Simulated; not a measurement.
Input:

CoPtO2:
```
CELL_PARAMETERS angstrom
      1.41064     0.81443     5.93424
     -1.41064     0.81443     5.93424
      0.00000    -1.62887     5.93424
ATOMIC_POSITIONS crystal
  Pt 0.00000 0.00000 0.00000
  Co 0.50000 0.50000 0.50000
  O  0.11233 0.11233 0.11233
  O  0.88767 0.88767 0.88767
```

This is the r²SCAN-relaxed structure.

Problem. All from r²SCAN in a plane-wave PAW code, unless another level is named. Predict the electronic character.

Solution. metallic (no gap).

Problem. Predict the formation energy from the elements (no fitted shifts).

Solution. -1.06 eV/atom.

Problem. What about the density of states at the Fermi level?

Solution. 0.09 states/eV per atom (mean over ±0.08 eV).

Space group R-3m. The r²SCAN relaxation kept the symmetry of its start. The workflow began spin-polarised and lost its moments. No Hubbard U is applied. The compound may be a true metal, but semilocal functionals without U, or a wrong spin order, can also close a gap. The references are the lowest solids computed at this level, not always the standard phases (solids in place of the gases). Spin–orbit coupling is left out wherever it is not named.

Potentials: the later of the program's two PAW sets.
